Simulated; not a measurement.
Crystals of one structure type (rock salt) and one family of elements, relaxed and computed with PBEsol (plane waves, PAW).

| crystal | K_Hill (GPa) | G_Hill (GPa) |
|---|---|---|
| LaBi | 52.6 | 27.8 |
| LaSb | 57.1 | 30.7 |
| ScBi | 64.5 | ? |
| YSb | 65.4 | 37.3 |
| LuSb | 67.6 | 40.7 |
| LaAs | 70.9 | 41.7 |
| LuN | 184 | 153 |

Problem. Fit a straight line to ln G against ln K and predict the withheld value.

Solution. Least squares on the 6 shown rows: ln G = 1.36 × ln K + (-2.060), with a scatter of 2 %. For ScBi this gives 36.8. The run itself gave 32.6, outside the scatter: the line misses something about this case.

Standing as an ambient phase not checked: LaBi, rock salt; LaSb, rock salt; ScBi, rock salt; YSb, rock salt; LuSb, rock salt; LaAs, rock salt; LuN, rock salt. Perhaps ordered models of mixed-site phases: ScBi, rock salt. All cells were relaxed under the symmetry of their starts (and spin orders); stability against distortions was not tested throughout. Rows with no word on spin ran without spin polarisation. Spin–orbit coupling is left out wherever it is not named.

Potentials: the later of the program's two PAW sets.
